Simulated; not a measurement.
Data:

La2S3O12:
```xyz
34
Lattice="4.8512 2.8008 8.3393 -4.8512 2.8008 8.3393 0.0000 -5.6017 8.3393" Properties=species:S:1:pos:R:3 pbc="T T T"
La     0.0000     0.0000     8.9351
La     0.0000     0.0000    16.0828
La     0.0000     0.0000     3.5739
La     0.0000     0.0000    21.4440
S     -2.1095     2.8008    14.5938
S      2.1095    -2.8008    10.4241
S     -1.3708    -3.2273    14.5938
S      1.3708     3.2273    10.4241
S      3.4804     0.4265    14.5938
S     -3.4804    -0.4265    10.4241
O      1.8880     0.2256     7.4549
O     -1.8880    -0.2256    17.5630
O     -1.1394     1.5223     7.4549
O      1.1394    -1.5223    17.5630
O     -0.7486    -1.7479     7.4549
O      0.7486     1.7479    17.5630
O     -0.7486    -3.8538    13.3934
O      0.7486     3.8538    11.6245
O     -2.9632     2.5752    13.3934
O      2.9632    -2.5752    11.6245
O      3.7118     1.2786    13.3934
O     -3.7118    -1.2786    11.6245
O      1.2470    -1.6034    10.2088
O     -1.2470     1.6034    14.8091
O      0.7651     1.8816    10.2088
O     -0.7651    -1.8816    14.8091
O     -2.0121    -0.2782    10.2088
O      2.0121     0.2782    14.8091
O      2.8391     3.0791    10.6395
O     -2.8391    -3.0791    14.3785
O      1.2470    -3.9983    10.6395
O     -1.2470     3.9983    14.3785
O     -4.0861     0.9192    10.6395
O      4.0861    -0.9192    14.3785
```

This is the PBE-relaxed structure.

All from plane-wave PAW PBE, unless another level is named. Estimate the band gap.

4.70 eV (smallest direct gap 4.71 eV).

Next, the formation energy from the elements (no fitted shifts)?

-2.12 eV/atom.

Give the conduction-band minimum.

at Γ.

Predict the valence-band maximum.

on the F–Γ line, 17 % of the way from F.

Space group R-3c. The workflow started from a Materials Project entry (that database holds measured and hypothetical structures alike); the Crystallography Open Database copy checked does not list it. Whether it is the stable phase at ambient conditions was not checked. The PBE relaxation kept the symmetry of its start; its stability against distortions is not shown here. The references are the lowest solids computed at this level, not always the standard phases (solids in place of the gases). Scalar-relativistic: spin–orbit coupling is off unless named, which matters more the heavier the elements.

Potentials: the earlier of the program's two PAW sets.
